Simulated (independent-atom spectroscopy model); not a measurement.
## X-ray reflectivity of In₂O₃ / SiO₂

Simulated: specular X-ray reflectivity by Parratt recursion with Névot-Croce roughness and Henke factors; no beam divergence or background; θ is the grazing angle of incidence, not 2θ. Photon energy 6930.3 eV; layers from the top.

| layer | density (g/cm³) | thickness (nm) | roughness of its top (nm) |
| --- | --- | --- | --- |
| In₂O₃ | 6.95 | 25 | 0.16 |
| SiO₂ | 2.2 | substrate | 0.69 |

(θ (°), log₁₀ R): (0.100, -0.02), (0.150, -0.04), (0.200, -0.05), (0.250, -0.07), (0.300, -0.09), (0.350, -0.14), (0.400, -0.26), (0.450, -0.80), (0.500, -0.95), (0.550, -1.32), (0.600, -1.82), (0.650, -1.52), (0.700, -1.85), (0.750, -2.46), (0.800, -2.04), (0.850, -2.10), (0.900, -2.68), (0.950, -2.69), (1.000, -2.41), (1.050, -2.61), (1.100, -3.18), (1.150, -2.93), (1.200, -2.76), (1.250, -3.03), (1.300, -3.47), (1.350, -3.19), (1.400, -3.08), (1.450, -3.35), (1.500, -3.68), (1.550, -3.43), (1.600, -3.37), (1.650, -3.62), (1.700, -3.87), (1.750, -3.67), (1.800, -3.62), (1.850, -3.84), (1.900, -4.03), (1.950, -3.89), (2.000, -3.85), (2.050, -4.03), (2.100, -4.18), (2.150, -4.09), (2.200, -4.06), (2.250, -4.21), (2.300, -4.33), (2.350, -4.27), (2.400, -4.25), (2.450, -4.37), (2.500, -4.47), (2.550, -4.44)

The reflectivity stays below one half from 0.45° on. Away from its ends the grid shows 11 minima deeper than 0.02 in log₁₀ R, and log₁₀ R is -4.4 at 2.55°.
